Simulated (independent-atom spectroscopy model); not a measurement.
X-ray reflectivity of TaN / GaN

Simulated: specular X-ray reflectivity by Parratt recursion with Névot-Croce roughness and Henke factors; no beam divergence or background; θ is the grazing angle of incidence, not 2θ. Photon energy 8047.8 eV; layers from the top.

```
layer  density (g/cm³)  thickness (nm)  roughness of its top (nm)
  TaN            13.56            15.5                       0.91
  GaN             6.15       substrate                       0.33
```

(θ (°), log₁₀ R): (0.100, -0.02), (0.150, -0.02), (0.200, -0.03), (0.250, -0.04), (0.300, -0.06), (0.350, -0.08), (0.400, -0.12), (0.450, -0.22), (0.500, -0.60), (0.550, -1.55), (0.600, -1.26), (0.650, -1.39), (0.700, -2.02), (0.750, -2.73), (0.800, -2.16), (0.850, -2.10), (0.900, -2.42), (0.950, -3.33), (1.000, -3.55), (1.050, -2.88), (1.100, -2.82), (1.150, -3.10), (1.200, -3.90), (1.250, -4.50), (1.300, -3.60), (1.350, -3.45), (1.400, -3.61), (1.450, -4.09), (1.500, -4.67), (1.550, -4.26), (1.600, -4.03), (1.650, -4.07), (1.700, -4.32), (1.750, -4.66), (1.800, -4.69), (1.850, -4.54), (1.900, -4.51), (1.950, -4.62), (2.000, -4.81), (2.050, -4.94), (2.100, -4.93), (2.150, -4.91), (2.200, -4.96), (2.250, -5.06), (2.300, -5.17), (2.350, -5.23), (2.400, -5.25), (2.450, -5.29), (2.500, -5.35), (2.550, -5.43)

The reflectivity stays below one half from 0.5° on. Away from its ends the grid shows 7 minima deeper than 0.02 in log₁₀ R, and log₁₀ R is -5.4 at 2.55°.
